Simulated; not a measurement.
Os:
```xyz
2
Lattice="2.7286 0.0000 0.0000 -1.3643 2.3630 0.0000 0.0000 0.0000 4.3096" Properties=species:S:1:pos:R:3 pbc="T T T"
Os     0.0000     1.5753     3.2322
Os     1.3643     0.7877     1.0774
```

Relaxed with PBEsol. Special points in fractions of this cell's reciprocal vectors: Γ (0.000, 0.000, 0.000); M (0.500, 0.000, 0.000); K (0.333, 0.333, 0.000); A (0.000, 0.000, 0.500); L (0.500, 0.000, 0.500); H (0.333, 0.333, 0.500).

Question: List the band energies nearest the Fermi level at these points for DFT-PBEsol with PAW potentials.

Answer: In eV from the Fermi level; about four levels below and up to three above (degenerate sets whole; at A those above are left out), none deeper than 8.9 eV; … stands for higher levels left out; points with the same levels are listed once.

```tsv
k	below	above
Γ	-2.30 -2.30 -1.63 -1.63 -0.05	1.66 1.66 …
M	-3.65 -3.00 -2.65 -1.95	2.03 2.60 2.74
K	-4.73 -3.53 -3.53 -1.41	1.46 1.46 2.06
A	-3.35 -3.35 -3.35 -3.35	…
L	-1.28 -1.28 -0.24 -0.24	2.37 2.37 …
H	-3.53 -3.53 -1.44 -1.44	1.60 1.60 …
```

Space group P6_3/mmc (hcp (Mg type)). The PBEsol relaxation kept the symmetry of its start. No spin polarisation was allowed. Scalar-relativistic: spin–orbit coupling is off unless named, which matters more the heavier the elements.

Potentials: the earlier of the program's two PAW sets. The files were generated under PBE; for other functionals the program regenerates the frozen cores, and for LDA and PBEsol the local potential too.
